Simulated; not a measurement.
ZrSiO$_{4}$ (zircon type, space group I4_1/amd)

```
CELL_PARAMETERS angstrom
     -3.31158     3.31158     2.99453
      3.31158    -3.31158     2.99453
      3.31158     3.31158    -2.99453
ATOMIC_POSITIONS crystal
  O  0.13685 0.32089 0.81595
  O  0.61315 0.92911 0.68405
  O  0.24506 0.92911 0.31595
  O  0.50494 0.32089 0.18405
  O  0.67911 0.86315 0.18405
  O  0.07089 0.75494 0.68405
  O  0.07089 0.38685 0.31595
  O  0.67911 0.49506 0.81595
  Si 0.50000 0.50000 0.00000
  Si 0.25000 0.75000 0.50000
  Zr 0.75000 0.25000 0.50000
  Zr 0.00000 0.00000 0.00000
```

The volume is varied about the relaxed value V₀ at fixed cell shape. The atoms relax within the cell's symmetry.

Method: r2SCAN (plane waves to 500 eV, PAW, scalar-relativistic). k mesh 6×6×6 (Γ-centred), Fermi-Dirac smearing 0.05 eV. E stands for the smeared free energy. Compression counts positive. With the shape held, the modulus is that of even scaling; a crystal free to change shape is softer. The PAW data are the program's earlier set. ZrSiO4 is run without spin polarisation. ZrSiO4 was relaxed with its symmetry unable to fall. The zero of ΔE is the relaxed starting cell.

| V (Å³/atom) | ΔE (meV/atom) |
|---|---|
| 9.195 | 273.4 |
| 9.487 | 179.8 |
| 9.779 | 109.1 |
| 10.071 | 58.2 |
| 10.363 | 24.6 |
| 10.655 | 5.9 |
| 10.947 | 0.0 |
| 11.239 | 5.3 |
| 11.530 | 20.3 |
| 11.822 | 43.6 |
| 12.114 | withheld |
| 12.406 | 110.7 |
| 12.698 | 152.6 |

Q: Fit a third-order Birch-Murnaghan form (E₀, V₀, B₀, B₀′ free) to the given rows and predict ΔE at V = 12.114.

A: Least squares on the 12 given rows: ΔE = E₀ + (9V₀B₀/16)·y²·[2 + (B₀′ − 4)y], y = (V₀/V)^(2/3) − 1, with V₀ = 10.948 Å³/atom, B₀ = 228.2 GPa (160.2 GPa = 1 eV/Å³; the term in eV is multiplied by 1000), B₀′ = 4.39, E₀ = 0.12 meV/atom; root-mean-square residual 0.12 meV/atom. At 12.114 the fit gives 73.8 meV/atom; the calculation gives 74.0 meV/atom, so the interpolation is off by -0.2 (-0.3 %). For the pressure the fit gives -18.5 GPa against the computed -18.5 GPa.

(Under strain, the slope of the energy per volume gives the stress and its curvature an elastic modulus.)
